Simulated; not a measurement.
Given:

AlZnInO₄:
```xyz
7
Lattice="1.6270 0.9394 8.5316 -1.6270 0.9394 8.5316 0.0000 -1.8787 8.5316" Properties=species:S:1:pos:R:3 pbc="T T T"
In     0.0000     0.0000    25.4813
Al     0.0000     0.0000     5.4478
Zn     0.0000     0.0000    20.0074
O      0.0000     0.0000     3.5677
O      0.0000     0.0000    22.5111
O      0.0000     0.0000     7.3214
O      0.0000     0.0000    18.0423
```

This is the r²SCAN-relaxed structure.

**Question.** All from r²SCAN (plane waves, PAW), unless another level is named. Estimate the Bader charges.

**Answer.** In +1.96, Al +2.58, Zn +1.32, O -1.71 to -1.30 e.

Space group R3m. A made-up cell: these elements were put on the sites of a structure type; neither database checked (COD, Materials Project) lists it. Whether it is the stable phase at ambient conditions was not checked. Symmetry was held in the r²SCAN relaxation; its stability against distortions is not shown here.

Potentials: the earlier of the program's two PAW sets. The files were generated under PBE; for other functionals the program regenerates the frozen cores, and for LDA and PBEsol the local potential too.
